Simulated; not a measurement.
### Question
BaTiO$_{3}$ in space group P6_3/mmc (No. 194; Pearson symbol hP30) is relaxed with the unnamed program at the PBEsol level (PAW). What lattice parameters of the conventional cell result?

### Answer
a = 5.687 Å, c = 13.877 Å.

### Question
Give the free coordinates with the occupied sites.

### Answer
In one choice of origin and axes:

```tsv
atom	site	symmetry	x	y	z
Ba	4f	3m.	0.3333	0.6667	0.0974
Ba	2b	-6m2	0.0000	0.0000	0.2500
Ti	4f	3m.	0.6667	0.3333	0.1537
Ti	2a	-3m.	0.0000	0.0000	0.0000
O	12k	.m.	0.3304	0.1652	0.0807
O	6h	mm2	0.5165	0.0329	0.2500
```

### Question
Is it a metal or does it have a gap at this level?

### Answer
A gap of 1.84 eV, direct.

The workflow started from a Materials Project entry (that database holds measured and hypothetical structures alike); the Crystallography Open Database files this formula in space group No. 194, but the cells were not matched. It is not the phase usual at ambient conditions (space group No. 99). Symmetry was held in the PBEsol relaxation; whether a distortion lowers the energy is not shown. No spin polarisation was allowed. Scalar-relativistic: spin–orbit coupling is off unless named, which matters more the heavier the elements.

Potentials: the later of the program's two PAW sets.
